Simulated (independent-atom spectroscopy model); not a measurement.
Simulated survey. Each area is atoms × Dirac-Hartree-Slater cross section × dipole angular factor (unpolarised light) × TPP-2M mean free path, with flat transmission and tabulated elemental binding energies, so there are no chemical shifts. The TPP-2M gap parameter is set to 0, which shortens the paths if the solid is an insulator. Listed are full shells bound by more than 14 eV, with kinetic energy above 150 eV and area above 1 % of the strongest (a doublet is listed only if both partners pass the cuts on binding and kinetic energy, and then whole if its stronger partner passes 1 %); Auger lines and the 2s levels of N, O and F are left out, and shallow levels are bands in real solids. Conditions: photon energy 1486.7 eV, 45° between source and analyser; density 5.512 g/cm³.

Q: Every element of the compound shows at least one peak. Which elements are present, and in what ratio?

| binding energy (eV) | relative intensity |
| --- | --- |
| 14.8 | 2.5 |
| 17.0 | 1.3 |
| 30.3 | 1.3 |
| 32.6 | 6.6 |
| 58.7 | 3.4 |
| 89.9 | 22.0 |
| 92.6 | 15.2 |
| 178.6 | 15.6 |
| 192.0 | 7.6 |
| 253.5 | 5.9 |
| 346.2 | 4.5 |
| 349.7 | 2.3 |
| 438.4 | 3.0 |
| 453.8 | 31.9 |
| 460.2 | 16.4 |
| 532.0 | 47.0 |
| 560.9 | 17.2 |
| 780.5 | 100.0 |
| 795.7 | 68.3 |
| 1063.0 | 31.9 |
| 1137.0 | 13.0 |
| 1293.0 | 5.9 |

In this model the signal per atom, relative to the largest, is 1.00 for the peak at 780.5, 0.255 for the peak at 453.8, 0.180 for the peak at 346.2, 0.125 for the peak at 532.0.

A: Ba₄CaTi₅O₁₅. Assignments: 14.8 Ba 5p3/2, 17.0 Ba 5p1/2, 30.3 Ba 5s, 32.6 Ti 3p, 58.7 Ti 3s, 89.9 Ba 4d5/2, 92.6 Ba 4d3/2, 178.6 Ba 4p3/2, 192.0 Ba 4p1/2, 253.5 Ba 4s, 346.2 Ca 2p3/2, 349.7 Ca 2p1/2, 438.4 Ca 2s, 453.8 Ti 2p3/2, 460.2 Ti 2p1/2, 532.0 O 1s, 560.9 Ti 2s, 780.5 Ba 3d5/2, 795.7 Ba 3d3/2, 1063.0 Ba 3p3/2, 1137.0 Ba 3p1/2, 1293.0 Ba 3s. Intensity over signal per atom gives Ba 100.0/1.00 ≈ 100, Ti 31.9/0.255 ≈ 120, Ca 4.5/0.180 ≈ 25, O 47.0/0.125 ≈ 380, in the ratio 4 : 5 : 1 : 15.
